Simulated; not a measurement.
## Is this MgSe3 stable against decomposition?

These are results of an electronic-structure code, DFT PBE, scalar-relativistic, plane waves, PAW, not measurements. Settings: cutoff 420 eV, Γ-centred meshes spaced at most about 0.3 Å⁻¹, and about 0.25 Å⁻¹ or finer for metals (2π included), Gaussian smearing. No spin polarisation.

Energies over the elements count from the elements' standard structures at the same level, with no fitted energy shifts.

These are static total energies at zero pressure. The reference form of Se is held partly by dispersion forces, which this level lacks.

The competitors are the elements and 2 reference phases of this chemical system (from databases or known types: MgSe, MgSe2), relaxed at the same level; other known phases may be missing.

The candidate was reached from: a relaxed cell, shaken at random and relaxed again.

```cif
data_structure
_symmetry_space_group_name_H-M 'Pmm2'
_symmetry_Int_Tables_number 25
_cell_length_a 5.2402
_cell_length_b 9.5248
_cell_length_c 4.1464
_cell_angle_alpha 90.000
_cell_angle_beta 90.000
_cell_angle_gamma 90.000
_cell_volume 206.95
loop_
_atom_site_label
_atom_site_type_symbol
_atom_site_symmetry_multiplicity
_atom_site_Wyckoff_symbol
_atom_site_fract_x
_atom_site_fract_y
_atom_site_fract_z
_atom_site_occupancy
Mg1 Mg 1 d 0.50000 0.50000 0.11451 1
Mg2 Mg 1 c 0.50000 0.00000 0.65894 1
Se1 Se 2 h 0.50000 0.78144 0.18539 1
Se2 Se 1 b 0.00000 0.50000 0.91662 1
Se3 Se 1 a 0.00000 0.00000 0.79698 1
Se4 Se 2 g 0.00000 0.76565 0.07085 1
```

Problem. Into what would it decompose?

Solution. Its formation energy is -0.432 eV/atom. The lowest competing mixture at this composition is this:

```
phase       space group             source  share of atoms  ΔE_f (eV/atom)
   Se                 -            element          0.5000           0.000
 MgSe  P6_3mc (No. 186)  Materials Project          0.5000          -1.261
```

The mixture lies at -0.630 eV/atom, and the candidate lies 198 meV/atom above it. The candidate matches no cell in the subsets of the Crystallography Open Database and the Materials Project at hand. It is metastable at best. Whether it is a true minimum wasn't tested by phonons. It holds Se–Se nets (shortest 2.50 Å).
